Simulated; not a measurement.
The relaxed structure here is a generated cell of BAs: the first start was made by a random draw of sites in a space group, and the end was not matched to a known phase here, so it may be hypothetical. Known forms of BAs include space group No. 216.

A relaxed structure of BAs. Space group I-4m2 (No. 119). Calculation: r2SCAN (plane waves to 500 eV, PAW, scalar-relativistic).

```cif
data_As8B8
_chemical_formula_sum 'As8 B8'
_space_group_name_H-M_alt 'I-4m2'
_space_group_IT_number 119
_space_group_name_Hall 'I -4 -2'
_cell_length_a 6.77374
_cell_length_b 6.77374
_cell_length_c 5.09085
_cell_angle_alpha 90.000
_cell_angle_beta 90.000
_cell_angle_gamma 90.000
loop_
_atom_site_label
_atom_site_type_symbol
_atom_site_symmetry_multiplicity
_atom_site_Wyckoff_symbol
_atom_site_fract_x
_atom_site_fract_y
_atom_site_fract_z
_atom_site_occupancy
As1 As 8 h 0.27628 0.22372 0.25000 1
B1 B 2 d 0.50000 0.00000 0.25000 1
B2 B 4 e 0.00000 0.00000 0.32438 1
B3 B 2 a 0.00000 0.00000 0.00000 1
```
(The calculation used a cell of 8 atoms; values per cell refer to that cell.)

```yaml
volume_per_atom: 14.60 Å³
band_gap: no gap (metallic)
Density of states at the Fermi level: about 0.27 states/eV/atom (0.05 eV Fermi–Dirac broadening, 12×12×12 k-mesh)
shortest_distances: B–B 1.65 Å; As–B 2.14 Å; As–As 2.59 Å
k-mesh: 12×12×12
```

Band energies at high-symmetry points (eV from the Fermi level; labels of this space group; no spin-orbit coupling), from −5 eV up to 1.8 eV:

```
point                                                                         energies
-----  -------------------------------------------------------------------------------
Γ                                                               -3.31 -3.31 -1.44 0.80
X                                    -3.89 -3.84 -3.69 -2.53 -1.95 0.33 0.56 0.96 1.42
M      -4.70 -4.39 -4.39 -3.85 -3.78 -1.82 -1.82 -0.49 -0.03 -0.03 0.25 0.49 0.98 0.98
Z           -4.99 -4.97 -4.97 -3.07 -2.49 -2.15 -2.15 -0.23 -0.10 -0.10 0.52 0.56 1.11
Z0          -4.99 -4.97 -4.97 -3.07 -2.49 -2.15 -2.15 -0.23 -0.10 -0.10 0.52 0.56 1.11
P                        -4.72 -4.64 -4.32 -3.04 -0.47 -0.35 -0.25 0.84 1.12 1.15 1.28
N                  -4.74 -4.54 -3.32 -3.14 -2.88 -2.11 -0.85 -0.44 0.13 1.15 1.53 1.53
```

The calculation was run without spin polarisation, so magnetic order was not tested.

The run could not lose the symmetry of its start, so the end can be a saddle point.
